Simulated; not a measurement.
Crystals of one structure type (CsCl type), relaxed and computed with DFT-PBEsol with PAW potentials.

| crystal | a (Å) | ΔH_f (eV/atom) | B₀ by P(V) fit (GPa) | K_Hill (GPa) | G_Hill (GPa) | highest Γ mode, no LO–TO term (cm⁻¹) |
|---|---|---|---|---|---|---|
| MoP | 2.974 | -0.48 | 255 | 255 | 144 | 214 |
| ZrMo | 3.299 | 0.07 | 161 | 162 | 23.3 | 203 |
| TeMo | … | … | … | … | … | … |
| MoW | 3.142 | -0.01 | 300 | 302 | 143 | 186 |

Some entries are withheld; supply them.


- TeMo, a (Å): 3.295
- TeMo, ΔH_f (eV/atom): 0.25
- TeMo, B₀ by P(V) fit (GPa): 174
- TeMo, K_Hill (GPa): 174
- TeMo, G_Hill (GPa): 113
- TeMo, highest Γ mode, no LO–TO term (cm⁻¹): 147

Constructed cells (a structure type filled with these elements, in neither database checked): MoP, CsCl type. Typed or built starts, not in the databases checked: ZrMo, CsCl type; TeMo, CsCl type; MoW, CsCl type. All cells were relaxed under the symmetry of their starts (and spin orders); stability against distortions was not tested throughout. Rows with no word on spin ran without spin polarisation. Spin–orbit coupling is left out wherever it is not named.

Potentials: the earlier of the program's two PAW sets. The files were generated under PBE; for other functionals the program regenerates the frozen cores, and for LDA and PBEsol the local potential too.

Formation energies count from the lowest solids of the elements computed at the same level, not from gases.
